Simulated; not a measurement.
TbHg:
```xyz
2
Lattice="3.7078 0.0000 0.0000 0.0000 3.7078 0.0000 0.0000 0.0000 3.7078" Properties=species:S:1:pos:R:3 pbc="T T T"
Tb     1.8539     1.8539     1.8539
Hg     0.0000     0.0000     0.0000
```
The run is spin-polarised, in the one order tried: ferromagnetic.

This is the r²SCAN-relaxed structure.

**Question.** All from DFT-r²SCAN with PAW potentials, unless another level is named. Give the Bader charges.

**Answer.** Tb +1.38, Hg -1.38 e.

Space group Pm-3m (CsCl type). The first step of the workflow began from a Materials Project structure, measured or hypothetical; the Crystallography Open Database files this formula in space group No. 221, but the cells were not matched. Its standing as an ambient phase is unchecked. Symmetry was held in the r²SCAN relaxation; its stability against distortions is not shown here. Magnetic state: ferromagnetic, the only order run, not a proven ground state. The cell computed holds one magnetic atom, so no antiferromagnetic order was within reach. Caveat: open 4f shells can settle in a state that is not the lowest. Other orbital occupations within this spin state were not tried. No Hubbard U is applied. Spin–orbit coupling is left out wherever it is not named.

Potentials: the later of the program's two PAW sets.
